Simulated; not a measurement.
A run. Input:

Input:
```yaml
crystal:
  lattice:
    - [3.3693088638, -3.4155081101, 0.0]
    - [3.3693088638, 3.4155081101, 0.0]
    - [0.0, 0.0, 26.0]
  periodic: [true, true, false]
  atoms:
    - { symbol: Ni, position: [0.9992045273, 0.0007954727, 0.5] }
    - { symbol: C, position: [0.3741682291, 0.9946194457, 0.5] }
    - { symbol: N, position: [0.6151919607, 0.9939452714, 0.5] }
    - { symbol: C, position: [0.0053805543, 0.6258317709, 0.5] }
    - { symbol: N, position: [0.0060547286, 0.3848080393, 0.5] }
kpoints:
  mp_grid: { grid: [4, 4, 1] }
hamiltonian:
  xc: hse06
  pseudopotentials: { kind: paw }
scf:
  n_extra_bands: 6
  occupations: { method: fixed }
output:
  eigenvalues: true
  eigenstates:
    e_range: [-9.0, 6.4]
    kpoints:
      - [0.5, 0.5, 0.0]  # VBM
      - [0.5, 0.5, 0.0]  # CBM
      - [0.0, 0.0, 0.0]  # GAMMA
      - [-0.4932825817, -0.4932825817, 0.0]  # X
      - [0.4932825817, -0.5067174183, 0.0]  # A1
      - [0.5, -0.5, 0.0]  # Y
```

Output (shortened):

```
Pseudopotential: Ni, paw, valence charge 18
Pseudopotential: C, paw, valence charge 4
Pseudopotential: N, paw, valence charge 5
Functional definition: HSE06
davidson cushion auto → on  (no smearing: the cushion is to keep the highest requested band from converging to the state above it …
Crystal: 5 atoms, lattice volume = 598.411 Å³
Basis set: ecut = 420 eV, 11587 PW (Γ)
Bands: 24, of which v1, the nominal top of the filled ones, is band 18 counted from 1 (17 counted from 0)
Symmetry: 4 space group operations
Space group: Amm2 (ITA 38), of the structure as read, at distance tolerance 8.4e-5 Å
k-points: 7 of 16 (time reversal used)
SCF iter   1: F=—  HF=-7107.977983 eV  |F-HF|=—  |Δ(HF+E_count)|=         —  Δρ=2.95e-3  dr2=3.20e-2  ethr=1.77e-3  ⟨swp⟩=15.7  Hψ=892  notcnv=0
preconditioner: auto → none
SCF iter   2: F=—  HF=-7108.010834 eV  |F-HF|=—  |Δ(HF+E_count)|=   3.29e-2  Δρ=6.23e-3  dr2=1.63e-1  ethr=8.89e-5  ⟨swp⟩=5.7  Hψ=601  notcnv=0  defer=4
SCF iter   3: F=—  HF=-7107.991885 eV  |F-HF|=—  |Δ(HF+E_count)|=   1.89e-2  Δρ=1.87e-3  dr2=1.54e-2  ethr=8.89e-5  ⟨swp⟩=4.6  Hψ=516  notcnv=0  defer=3
SCF iter   4: F=—  HF=-7107.992754 eV  |F-HF|=—  |Δ(HF+E_count)|=   8.69e-4  Δρ=7.19e-4  dr2=2.93e-3  ethr=4.29e-5  ⟨swp⟩=4.0  Hψ=397  notcnv=0  defer=6
iter 5 solved again at ethr=1.51e-7 eV; its pass at ethr=8.14e-6 eV (dr2=5.44e-5 eV) is discarded
SCF iter   5: F=-7107.993217 eV  HF=-7107.993184 eV  |F-HF|=3.34e-5  |Δ(HF+E_count)|=   4.30e-4  Δρ=9.00e-5  dr2=3.30e-5  ethr=1.51e-7  ⟨swp⟩=5.3  Hψ=1027  notcnv=0  defer=7
SCF 1 stopped early in 5 iterations: F = -7107.993217 eV  dr2 = 3.30e-5
Crystal: 5 atoms, lattice volume = 598.411 Å³
Exchange kernel: α = 0.2500, screened, ω = 0.2079 Å⁻¹, Wigner–Seitz truncation, v(0) = 1045.2720 eV·Å³, q-mesh 4×4×1, nearest image of the exchange supercell L …
Frozen-core exchange: fock
SCF iter   1: F=—  HF=-7106.145749 eV  |F-HF|=—  |Δ(HF+E_count)|=         —  Δρ=7.92e-3  dr2=2.67e-1  ethr=9.16e-7  ⟨swp⟩=16.7  Hψ=1193  notcnv=1
preconditioner: auto → none
SCF iter   2: F=—  HF=-7106.207507 eV  |F-HF|=—  |Δ(HF+E_count)|=   6.18e-2  Δρ=1.20e-2  dr2=6.19e-1  ethr=9.16e-7  ⟨swp⟩=8.1  Hψ=971  notcnv=0  defer=3  recentre
SCF iter   3: F=—  HF=-7106.103903 eV  |F-HF|=—  |Δ(HF+E_count)|=   1.04e-1  Δρ=3.32e-3  dr2=4.38e-2  ethr=9.16e-7  ⟨swp⟩=7.6  Hψ=914  notcnv=0  defer=1
SCF iter   4: F=—  HF=-7106.154232 eV  |F-HF|=—  |Δ(HF+E_count)|=   5.03e-2  Δρ=1.31e-3  dr2=5.93e-3  ethr=9.16e-7  ⟨swp⟩=7.6  Hψ=792  notcnv=0  defer=7
SCF iter   5: F=—  HF=-7106.152706 eV  |F-HF|=—  |Δ(HF+E_count)|=   1.53e-3  Δρ=3.59e-4  dr2=2.08e-3  ethr=9.16e-7  ⟨swp⟩=5.4  Hψ=678  notcnv=0  defer=2
SCF iter   6: F=—  HF=-7106.157520 eV  |F-HF|=—  |Δ(HF+E_count)|=   4.81e-3  Δρ=8.78e-4  dr2=3.16e-3  ethr=9.16e-7  ⟨swp⟩=4.9  Hψ=565  notcnv=0  defer=3
SCF iter   7: F=—  HF=-7106.157369 eV  |F-HF|=—  |Δ(HF+E_count)|=   1.52e-4  Δρ=5.17e-4  dr2=1.08e-3  ethr=9.16e-7  ⟨swp⟩=4.3  Hψ=505  notcnv=0  defer=2
SCF iter   8: F=-7106.157169 eV  HF=-7106.157192 eV  |F-HF|=2.34e-5  |Δ(HF+E_count)|=   1.77e-4  Δρ=7.49e-5  dr2=3.47e-5  ethr=9.16e-7  ⟨swp⟩=4.3  Hψ=497  notcnv=0  defer=2
SCF 2 stopped early in 8 iterations: F = -7106.157169 eV  dr2 = 3.47e-5
hybrid outer 1: dexx = +8.171e-2 eV, tail = 3.44e-4 eV
Crystal: 5 atoms, lattice volume = 598.411 Å³
Exchange kernel: α = 0.2500, screened, ω = 0.2079 Å⁻¹, Wigner–Seitz truncation, v(0) = 1045.2720 eV·Å³, q-mesh 4×4×1, nearest image of the exchange supercell L …
Frozen-core exchange: fock
SCF iter   1: F=—  HF=-7106.156516 eV  |F-HF|=—  |Δ(HF+E_count)|=         —  Δρ=4.33e-5  dr2=6.96e-6  ethr=4.78e-6  ⟨swp⟩=5.0  Hψ=401  notcnv=0
preconditioner: auto → none
SCF iter   2: F=—  HF=-7106.156529 eV  |F-HF|=—  |Δ(HF+E_count)|=   1.22e-5  Δρ=2.96e-5  dr2=4.38e-6  ethr=1.54e-8  ⟨swp⟩=5.6  Hψ=681  notcnv=0  defer=3
SCF iter   3: F=—  HF=-7106.156530 eV  |F-HF|=—  |Δ(HF+E_count)|=   1.46e-6  Δρ=4.30e-5  dr2=7.74e-6  ethr=1.17e-8  ⟨swp⟩=4.4  Hψ=546  notcnv=0  defer=3
iter 4 solved again at ethr=9.33e-10 eV; its pass at ethr=1.17e-8 eV (dr2=3.36e-7 eV) is discarded
SCF iter   4: F=—  HF=-7106.156528 eV  |F-HF|=—  |Δ(HF+E_count)|=   1.71e-6  Δρ=8.74e-6  dr2=3.50e-7  ethr=9.33e-10  ⟨swp⟩=3.6  Hψ=806  notcnv=0  defer=2
SCF iter   5: F=—  HF=-7106.156528 eV  |F-HF|=—  |Δ(HF+E_count)|=   4.11e-8  Δρ=6.62e-6  dr2=2.20e-7  ethr=9.20e-10  ⟨swp⟩=4.3  Hψ=506  notcnv=0  defer=3
SCF iter   6: F=-7106.156528 eV  HF=-7106.156528 eV  |F-HF|=3.58e-8  |Δ(HF+E_count)|=   4.46e-8  Δρ=2.49e-6  dr2=4.19e-8  ethr=5.80e-10  ⟨swp⟩=3.1  Hψ=387  notcnv=0  defer=3
SCF 3 converged in 6 iterations: F = -7106.156528 eV  dr2 = 4.19e-8
hybrid outer 2: dexx = +8.259e-6 eV, tail = 4.92e-7 eV, Δε = 7.64e-3 eV (about 3.49e-4 eV left of the loop's levels)
NSCF: frozen V_eff on 6 k-points
hybrid SCF converged: 2 outer / 14 inner (+5 warm-up), last move |dexx| = 8.26e-6 eV, tail = 4.92e-7 eV
Stability not checked (fock_operator)
Free energy (F): -7106.156527 eV
Frozen-core exchange: fock
Harris-Foulkes:  -7106.156527 eV  (|F-HF|=3.58e-8)
Internal energy: -7106.156527 eV  (E = F + TS)
E sigma→0 (E₀):  -7106.156527 eV
Fermi energy:    -7.777282 eV
--- Per-component energies (eV) ---
  E_band       = -1039.435311
  E_kinetic    = 713.452963
  E_local      = -36972.140207  (includes V_loc(G=0)·N_el)
  E_nonlocal   = 784.115100
  E_hartree    = 17737.522475
  E_xc         = -237.920430
  E_vxc        = -297.495724  (∫ρ·V_xc dr)
  E_exx        = -140.090437  (= α·E_x^exact, valence–valence)
  E_paw        = -1998.193949  (= ΣΔE_a)
  E_vpaw       = -462.235529  (= ΣTr[D̂ρ^β])
  E_aug_tail   = 0.000685  (compensation charges beyond the density's cutoff)
  E_ewald      = 13007.392274
  E_core_change = -0.294999  (= ΣΔE_core)
  E_smearing   =  0.000000  (= −TS)
  E_closure    =  0.000000  (closes the sum)
  Σ components = -7106.156527   (vs F -7106.156527, Δ=0.00e0)
  [band-id]    e_kinetic+e_local+e_nonlocal+2·e_hartree+e_vxc+2·e_exx+e_vpaw+e_augmentation_tail = -1039.438636   (vs E_band -1039.435311, Δ=-3.33e-3)
--- Band table (eV; the first three rows and the last of 7) ---
  k-point 0: bands = ["-115.1322", "-74.3970", "-74.3707", "-72.9107", "-26.0985", "-25.6684", "-14.6022", "-14.3290", "-13.9181", "-12.3316", "-11.0327", "-10.5385", "-10.0247", "-9.8475", "-9.7607", "-9.1057", "-9.0606", "-7.9803", "-1.0255", "-0.9474", …
  k-point 1: bands = ["-115.1322", "-74.3971", "-74.3708", "-72.9106", "-26.0288", "-25.7166", "-15.4907", "-14.2987", "-13.0678", "-12.1358", "-11.2808", "-11.0940", "-10.4014", "-9.6556", "-9.0909", "-9.0267", "-8.3588", "-7.9914", "-1.5002", "-0.9930", …
  k-point 2: bands = ["-115.1322", "-74.3971", "-74.3709", "-72.9106", "-25.9097", "-25.8138", "-15.9587", "-14.2161", "-12.7466", "-11.9195", "-11.7493", "-11.1819", "-10.5649", "-9.3393", "-9.0889", "-8.5939", "-8.0190", "-7.7833", "-1.9912", "-1.7089", …
  k-point 6: bands = ["-115.1322", "-74.3974", "-74.3711", "-72.9105", "-25.8485", "-25.8117", "-16.7496", "-14.3847", "-12.6884", "-11.2312", "-11.1864", "-11.1500", "-11.0346", "-9.1379", "-8.5018", "-8.0625", "-7.7901", "-7.7773", "-3.1199", "-2.8006", …
  the weakly bound empty levels are not read free of the cell's end (exact_exchange)
```

Cost: roughly 10 core-minutes on shared cores.

The points marked VBM and CBM come from a semilocal run.

The layer was typed in or built on a layer type; whether it exists free-standing was not checked. It is flat by the symmetry kept. The cell was relaxed with r²SCAN+D4 under the symmetry of its start; whether a distortion lowers the energy is not shown. The run is not spin-polarised.

Potentials: the later of the program's two PAW sets.

The program is a plane-wave DFT code.
